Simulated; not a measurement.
According to r²SCAN in a plane-wave PAW code, TaRu in the L1₀ or tetragonal B2 structure (P4/mmm) relaxes to a = 3.046 Å, c = 3.391 Å. Against the elements it lies at -0.35 eV/atom, with no fitted shifts.

Electronic character: metallic (no gap).

The first step of the workflow began from a Materials Project structure, measured or hypothetical; the Crystallography Open Database files this formula in space group No. 123, but the cells were not matched. Whether it is the stable phase at ambient conditions was not checked. Symmetry was held in the r²SCAN relaxation; whether a distortion lowers the energy is not shown. No spin polarisation was allowed. Axis ratios of metals converge slowly with the k-mesh, so a and c are less sure than the volume. The references are the lowest solids computed at this level, not always the standard phases. Spin–orbit coupling is left out wherever it is not named.

Potentials: the later of the program's two PAW sets.
